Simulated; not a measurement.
An input:

Input:
```yaml
crystal:
  lattice:
    - [-1.9151240541, 1.9151240541, 3.8345740186]
    - [1.9151240541, -1.9151240541, 3.8345740186]
    - [1.9151240541, 1.9151240541, -3.8345740186]
  atoms:
    - { symbol: Ir, position: [0.75, 0.25, 0.5] }
    - { symbol: Ir, position: [0.25, 0.75, 0.5] }
    - { symbol: Ir, position: [0.5, 0.5, 0.0] }
    - { symbol: Rh, position: [0.0, 0.0, 0.0] }
kpoints:
  mp_grid: { grid: [15, 15, 15] }
hamiltonian:
  xc: r2scan
  pseudopotentials: { kind: paw }
scf:
  occupations: { method: gaussian, width: 0.1 }
relax:
  f_tol: 0.01
  max_steps: 60
  cell: { stress_tol: 0.015 }
output: { eigenvalues: true }
```

Problem. How many symmetry operations and irreducible k-points will the run report?

Solution. 16 operations, 288 of 3375 k-points.

Problem. With a cutoff of 500 eV, how many plane waves at Γ?

Solution. 1401.

It took roughly 3 core-minutes on shared server cores.

Space group I4/mmm. The first step of the workflow began from a Materials Project structure, measured or hypothetical; the Crystallography Open Database copy checked does not list it. With Ir and Rh taken as one species the cell has the higher symmetry Fm-3m, so it may be an ordered model of a mixed-site phase. Whether it is the stable phase at ambient conditions was not checked. The r²SCAN relaxation kept the symmetry of its start; whether a distortion lowers the energy is not shown. No spin polarisation was allowed. Scalar-relativistic: spin–orbit coupling is off unless named, which matters more the heavier the elements.

Potentials: the later of the program's two PAW sets.

The program is a plane-wave DFT code.
